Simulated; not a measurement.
The elements of this relaxed trial crystal are hidden behind letters.

```
lattice vectors (Å)
   3.6258    2.0934    3.3883
  -3.6258    2.0934    3.3883
   0.0000   -4.1867    3.3883
fractional positions
X 0.0000 0.5000 0.0000
X 0.5000 0.0000 0.0000
X 0.0000 0.0000 0.5000
Z 0.6098 0.6098 0.6098
Z 0.3902 0.3902 0.3902
```

All numbers below come from an electronic-structure code, DFT PBE, scalar-relativistic, plane waves, PAW. The final run on the 5-atom cell used 420 eV, a Γ-centred 6×6×6 mesh, 0.10 eV smearing and no spin polarisation.

| Quantity | Value |
| --- | --- |
| Space group | R-3m (No. 166) |
| Conventional cell | a = 7.252 Å, c = 10.165 Å |
| Volume per atom | 30.86 Å³ |
| Density | 3.50 g/cm³ |
| Energy over the elements | −0.49 eV/atom |
| Gap on the 6×6×6 mesh of the 5-atom cell | 0 eV (a metal) |

Energies are uncorrected and count from the elements' standard states at the same level.

Q: X is an s-block element of period 5 and Z is a p-block element of period 3. Which elements are they?

A: X = Sr, Z = P, so the formula is Sr3P2. Density times volume gives a mean mass of 3.50 × 30.86/1.6605 = 65.0 u per atom, and this set has 65.0 u. Among the elements that the hints allow, noble gases aside, only these give it. Sr is surrounded by 2 P at 3.09 Å, 4 Sr at 3.63 Å, 4 P at 3.79 Å and 4 Sr at 3.98 Å; P is surrounded by 1 P at 2.23 Å, 3 Sr at 3.09 Å and 6 Sr at 3.79 Å.

Symmetry constrained the relaxation, so the result can be a saddle point.

Wall-clock times with 5 atoms in the input, where recorded: PBE single point, 3.2 s; PBE cell relaxation (2 runs), 15 to 35 s each. They ran on one thread of Intel Xeon 6975P-C (Granite Rapids). Launch command: `dft run input.yaml --threads 1 --pin off --max-ram 2048MiB --backend cpu --events-out ev --progress --plain --runs-dir out`. Each time covers all that its run computed. The hosts were shared, so the times are rough. The program was a development build.
